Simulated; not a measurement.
LaTeCl (P4/nmm) from a database of computed structures, relaxed with r2SCAN, was run in a PAW code under altered settings. All numbers are computed, without spin polarisation but where a row says otherwise.

```
La Te Cl
1.0
     4.56127    0.00000    0.00000
     0.00000    4.56127    0.00000
     0.00000    0.00000    8.31501
La Te Cl
2 2 2
Direct
  0.00000 0.50000 0.75875
  0.50000 0.00000 0.24125
  0.00000 0.50000 0.36125
  0.50000 0.00000 0.63875
  0.00000 0.00000 0.00000
  0.50000 0.50000 0.00000
```

The base run's other keys:
```yaml
kpoints:
  mp_grid: { grid: [4, 4, 2] }
hamiltonian:
  xc: hse06
scf:
  occupations: { method: fixed }
  n_extra_bands: 5
```

It takes 18 iterations with 3379 plane waves at 420 eV and 12 k points, and leaves a mean stress of -0.67 GPa. The gap over this mesh is 1.242 eV. It ran on 4 threads of Arm Neoverse N1 (shared host).

Outcomes, with energy and stress as changes against the base:
```tsv
setting	outcome	ΔF (meV/atom)	Δ mean stress (GPa)	gap on the mesh (eV)	iterations	wall time
PBE hybrid, exx coeff 0.05, omega 0.2078 1/Å	converged	–	+0.6	0.779	15	76 s
scf.occupations: gaussian 0.05	converged	0.0	0.0	1.242	18	88 s
```
A dash marks a value that wasn't obtained or can't be compared. Stress is positive in compression. The base took 88 s. The base's mesh is coarse for a hybrid, so its own values aren't converged.

- PBE hybrid, exx coeff 0.05, omega 0.2078 1/Å. That is 5 % exact exchange, screened with ω = 0.2078 1/Å, against HSE06's 25 % screened at 0.208 1/Å. The mean stress moves by +0.6 GPa and the gap on the mesh by -0.462 eV (to 0.779). Totals of different functionals aren't comparable.

Within 1 meV an atom, 0.1 GPa and 0.005 eV of the base stay: scf.occupations: gaussian 0.05.

Spin-orbit coupling is left out, which matters wherever the heavy atoms make up the band edges.

The program warns that its thresholds are loose for a hybrid's stress.

The meshes of the hybrids are coarse, so their gaps aren't converged to the digits shown.
